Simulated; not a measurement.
**Settings compared: Sr2InPt2**

Input:

```yaml
crystal:
  lattice:
    - [-2.278848, 2.966311, 4.591782]
    - [4.557696, 0.0, 0.0]
    - [2.278848, 2.966311, -4.591782]
  atoms:
    - { symbol: Pt, position: [0.73034, 0.5, 0.73034] }
    - { symbol: Pt, position: [0.26966, 0.5, 0.26966] }
    - { symbol: In, position: [0.0, 0.0, 0.0] }
    - { symbol: Sr, position: [0.69995, 0.19995, 0.30005] }
    - { symbol: Sr, position: [0.30005, 0.80005, 0.69995] }
  symmetry: { tolerance: 0.0003 }
kpoints:
  mp_grid: { grid: [5, 5, 5], shift: [0, 0, 0] }
magnetization:
  spin_polarized: false
scf:
  occupations: { method: cold, width: 0.2168 }
hamiltonian:
  pseudopotentials: { kind: paw }
  xc: pbe
basis:
  ecutwfc: 420
output:
  forces: true
  stress: true
  eigenvalues: true
  write_density: true
  write_potential: true
  elf: true
  volumetric_format: npy
relax:
  max_steps: 40
  cell: {}
```

Launch command:

```bash
dft run input.yaml --threads 1 --pin off --max-ram 2560MiB --backend cpu --events-out ev --progress --plain --runs-dir out
```

Origin of the cell: a known structure type with other elements, at an estimated volume, so it need not be a known compound.

Output of this run (shortened):

```
SCF iter   1: F=—  HF=-37736.165611 eV  Δρ=2.90e-3  dr2=1.86e-2
SCF iter   2: F=—  HF=-37736.171105 eV  S|Δr|=    0.00e0  Δρ=1.94e-3  dr2=7.45e-3
SCF iter   3: F=—  HF=-37736.170277 eV  S|Δr|=    0.00e0  Δρ=1.00e-3  dr2=2.80e-3
SCF iter   4: F=—  HF=-37736.169827 eV  S|Δr|=    0.00e0  Δρ=4.51e-4  dr2=4.78e-4
SCF iter   5: F=—  HF=-37736.169763 eV  S|Δr|=    0.00e0  Δρ=9.16e-5  dr2=1.98e-5
SCF iter   6: F=—  HF=-37736.169766 eV  S|Δr|=    0.00e0  Δρ=2.65e-5  dr2=1.85e-6
SCF iter   7: F=—  HF=-37736.169766 eV  S|Δr|=    0.00e0  Δρ=1.25e-5  dr2=4.71e-7
SCF iter   8: F=-37736.169766 eV  HF=-37736.169766 eV  S|Δr|=    0.00e0  Δρ=4.51e-6  dr2=5.88e-8
relax step   1: F+E_penalty+E_count = -37736.169766 eV  Δ(F+E_penalty+E_count) = +0.000e0 eV  max|allowed force component| = 1.031e-1 eV/Å  Δτ_max = 0.0000 Å  P = +2.410 GPa  Ω = 124.158 Å³ […]
relax step   2: F+E_penalty+E_count = -37736.192026 eV  Δ(F+E_penalty+E_count) = -2.226e-2 eV  max|allowed force component| = 3.055e-2 eV/Å  Δτ_max = 0.0163 Å  P = -1.305 GPa  Ω = 131.208 Å³ […]
relax step   3: F+E_penalty+E_count = -37736.203902 eV  Δ(F+E_penalty+E_count) = -1.188e-2 eV  max|allowed force component| = 2.601e-2 eV/Å  Δτ_max = 0.0011 Å  P = -0.116 GPa  Ω = 128.750 Å³ […]
relax step   4: F+E_penalty+E_count = -37736.204265 eV  Δ(F+E_penalty+E_count) = -3.628e-4 eV  max|allowed force component| = 9.802e-3 eV/Å  Δτ_max = 0.0074 Å  P = -0.003 GPa  Ω = 128.556 Å³ […]
relax step   5: F+E_penalty+E_count = -37736.205034 eV  Δ(F+E_penalty+E_count) = -7.693e-4 eV  max|allowed force component| = 9.905e-3 eV/Å  Δτ_max = 0.0000 Å  P = -0.006 GPa  Ω = 128.556 Å³  stress off target by 4.62e-2 GPa […]
SCF 5 converged in 7 iterations: F = -37736.205034 eV  dr2 = 3.45e-12
basis re-selected at this cell: Δ(F+E_penalty+E_count) = -7.693e-4 eV, ΔP = -0.004 GPa vs the last step (what re-selecting the basis moved, of the pressure what is left beyond the Pulay corre […]
SCF converged after 7 iterations
Stability not checked: this state was not tested for a lower state beside it, because cold or Methfessel-Paxton smearing, or corrected tetrahedra, fill the levels in a way that the test cannot read (fill_not_monotonic; […]
Free energy (F): -37736.205034 eV
Harris-Foulkes:  -37736.205034 eV  (|F-HF|=7.28e-12)
Internal energy: -37736.192803 eV  (E = F + TS)
E sigma→0 (E₀):  -37736.200957 eV
Entropy (-TS):   -0.012231 eV (-2.446 meV/atom)
Fermi energy:    11.885097 eV
--- Per-component energies (eV) ---
  E_band       = -764.400348
  E_kinetic    = 2012.141523
  E_local      = -7471.238053  (includes V_loc(G=0)·N_el)
  E_nonlocal   = 1171.378295
  E_hartree    = 2758.827365
  E_xc         = -1087.018822
  E_vxc        = -1030.806072  (∫ρ·V_xc dr)
  E_paw        = -28452.585979  (= ΣΔE_a)
  E_vpaw       = -963.531293  (= ΣTr[D̂ρ^β])
  E_aug_tail   = 0.000412  (compensation charges beyond the density's cutoff)
  E_ewald      = -6667.697545
  E_smearing   = -0.012231  (= −TS)
  Σ components = -37736.205034   (vs F -37736.205034, Δ=0.00e0)
--- Forces (eV/Å), atoms counted from 1 ---
  atom   1  Pt    -0.000000     0.001093    -0.000000
  atom   2  Pt     0.000000    -0.001093     0.000000
  atom   3  In     0.000000     0.000000     0.000000
  atom   4  Sr     0.000000     0.000000     0.009905
  atom   5  Sr    -0.000000     0.000000    -0.009905
  max |Σ_I F_I| component: 0.0 eV/Å
--- Stress (GPa, compression-positive) ---
        0.027419      -0.000000      -0.000000
       -0.000000      -0.046174       0.000000
       -0.000000       0.000000      -0.000640
  P = ⅓ Tr σ = -0.0065 GPa (-0.065 kbar)
--- Relaxed structure (4 steps of the walk, 4 accepted, 1 SCFs on fresh bases) ---
  F+E_penalty+E_count = -37736.205034 eV   max|allowed force component| = 9.905e-3 eV/Å   (the final SCF, on the basis selected at the relaxed cell)
  cell:  # Å, volume = 128.5563 Å³
    - [-2.314172, 2.979719, 4.660821]
    - [4.628344, 0.0, 0.0]
    - [2.314172, 2.979719, -4.660821]
  atoms:
    - { symbol: Pt, position: [0.734529, 0.5, 0.734529] }
    - { symbol: Pt, position: [0.265471, 0.5, 0.265471] }
    - { symbol: In, position: [0.0, 0.0, 0.0] }
    - { symbol: Sr, position: [0.697873, 0.197873, 0.302127] }
    - { symbol: Sr, position: [0.302127, 0.802127, 0.697873] }
```

The same input was run again with these changes:

1. `basis.xc_grid` default → 3
2. `scf.occupations.method` cold → gaussian; `scf.occupations.width` 0.2168 → 0.005
3. `accuracy` default → high; `scf.initial_density.chi_scale` default → 0.0; `magnetization` { spin_polarized: false } → { spin_polarized: true } (starts: small); typed moments: Pt1 0.2, Pt2 0.2, In3 0.2, Sr4 0.2, Sr5 0.2
4. `kpoints.mp_grid.kspacing` default → 0.3; `scf.max_iter` default → 100

```tsv
run	end	SCF iterations	volume (Å³/atom)	max force component (eV/Å)	moment (μB)	ΔE(σ→0) (meV/atom)
base	converged	34	25.71	0.010	–	0
1	converged	34	25.71	0.010	–	0.00
2	converged	81	25.67	0.005	–	0.12
3	converged	39	25.71	0.010	0.00	0.00
4	input refused	0	–	–	–	–
```

Energies are compared only where functional, datasets, charge and starting cell are the same.

Caveats of the base run: no moments, though an odd count or open d shells may carry them; no spin-orbit coupling, though heavy elements are present; the k mesh is coarse if the cell is a metal; the relaxation held the start's symmetry, so the end may be a saddle point; wide smearing.

Run 3: a starting moment was lost.

The base run ran for 36 s of wall time on 1 CPU thread(s) of a shared host, from the program's own first density.
